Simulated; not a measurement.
**Field gradients at the nuclei in Y₅Tl₃**

The cell is a Materials Project structure (computed, not necessarily an observed phase), taken as it stands.

```
CELL_PARAMETERS angstrom
8.99975 0.00000 0.00000
-4.49988 7.79401 0.00000
0.00000 0.00000 6.69617
ATOMIC_POSITIONS crystal
Y 0.66667 0.33333 0.00000
Y 0.33333 0.66667 0.00000
Y 0.33333 0.66667 0.50000
Y 0.66667 0.33333 0.50000
Y 0.76155 0.76155 0.75000
Y 0.23845 0.00000 0.75000
Y 0.00000 0.23845 0.75000
Y 0.23845 0.23845 0.25000
Y 0.76155 0.00000 0.25000
Y 0.00000 0.76155 0.25000
Tl 0.40153 0.40153 0.75000
Tl 0.59847 0.00000 0.75000
Tl 0.00000 0.59847 0.75000
Tl 0.59847 0.59847 0.25000
Tl 0.40153 0.00000 0.25000
Tl 0.00000 0.40153 0.25000
```

Sites (sets of like atoms) are named by element and the number of their first atom in this list.

Level of theory: DFT, r2SCAN, plane waves and PAW, scalar-relativistic, 500 eV cutoff, Γ-centred 5×5×5 k-points, Fermi–Dirac smearing 0.05 eV.

C_Q = eQV_zz/h, which is 24.18 MHz for Q = 1 b and V_zz = 10²¹ V/m²; η = (V_xx − V_yy)/V_zz.

```json
{"site": "Y1", "atoms (order as listed)": "1, 2, 3, 4", "first shell": "6 Tl at 3.22 Å, 8 Y at 3.35–3.88 Å", "V_zz (10²¹ V/m²)": "-2.89", "η": "0.00", "C_Q (MHz)": "–"}
{"site": "Y5", "atoms (order as listed)": "5, 6, 7, 8, 9, 10", "first shell": "5 Tl at 3.15–3.66 Å, 10 Y at 3.72–3.98 Å", "V_zz (10²¹ V/m²)": "-5.76", "η": "0.25", "C_Q (MHz)": "–"}
{"site": "Tl", "atoms (order as listed)": "11, 12, 13, 14, 15, 16", "first shell": "9 Y at 3.15–3.66 Å, 2 Tl at 3.79 Å", "V_zz (10²¹ V/m²)": "39.0", "η": "0.12", "C_Q (MHz)": "–"}
```

An axis of threefold or higher order runs through Y1, so V_zz lies along it and η is zero.

Y, Tl have no stable isotope with a ground-state quadrupole moment in the table, so no C_Q is given.

The run finds no gap above 0.1 eV (a metal, or nearly one), so the gradients can move by 10 % or more with the k-mesh. Spin–orbit coupling is left out, which by the program's warning shifts gradients at and beside heavy atoms such as Tl by some per cent, and by up to a factor of two.

Hardware: 1 thread of Arm Neoverse V2 (aarch64; 8 cores open to the job, memory cap 3.0 GiB, no GPU), a shared host with a load of 0.3 a core. Wall time 2.1 min, CPU time 2.1 min, peak memory 2.1 GiB.
